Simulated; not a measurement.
A plane-wave DFT run (scalar-relativistic PAW potentials unless the input names others): input and command.

```yaml
crystal:
  lattice:
    - [3.727412208, 0.0, 0.0]
    - [0.0, 5.2713568972, 0.0]
    - [0.0, 0.0, 25.4213568972]
  atoms:
    - { symbol: "Y", position: [0.5, 0.0, 0.334364528] }
    - { symbol: Hg, position: [0.0, 0.5, 0.334364528] }
    - { symbol: "Y", position: [0.5, 0.5, 0.4389585729] }
    - { symbol: Hg, position: [0.0, 0.0, 0.4310980487] }
    - { symbol: "Y", position: [0.5, 0.0, 0.533128334] }
    - { symbol: Hg, position: [0.0, 0.5, 0.5395170494] }
    - { symbol: C, position: [0.0, 0.5, 0.6351097016] }
    - { symbol: O, position: [0.0, 0.5, 0.6803570069] }
basis:
  ecutwfc: 420
kpoints:
  mp_grid: { grid: [8, 6, 1] }
hamiltonian:
  xc: pbe
  hubbard: { sites: [{ species: Hg, l: f, u_eff: 4.0 }] }
scf:
  occupations: { method: gaussian, width: 0.1 }
  max_iter: 50
output:
  forces: true
  eigenvalues: true
efield:
  axis: 3
  dipole_correction: true
  ramp_width: 0.04
```

```bash
dft run input.yaml --threads 1 --pin off --max-ram 3072MiB --backend cpu --events-out ev --progress --plain --runs-dir out
```

Task: What will the program do with this input?

Result: The program refuses it, because of a U on a shell that isn't there (hamiltonian.hubbard: not typed → {"sites": [{"species": "Hg", "l": "f", "u_eff": 4.0}]}). Without that key it is accepted.

Abridged log:
```
Error: inconsistent input (hamiltonian.hubbard.sites[].l, hamiltonian.hubbard.sites[].shell): hamiltonian.hubbard: the Hg pseudopotential carries no l=3 pseudo-atomic shell — pick an l its table provides
```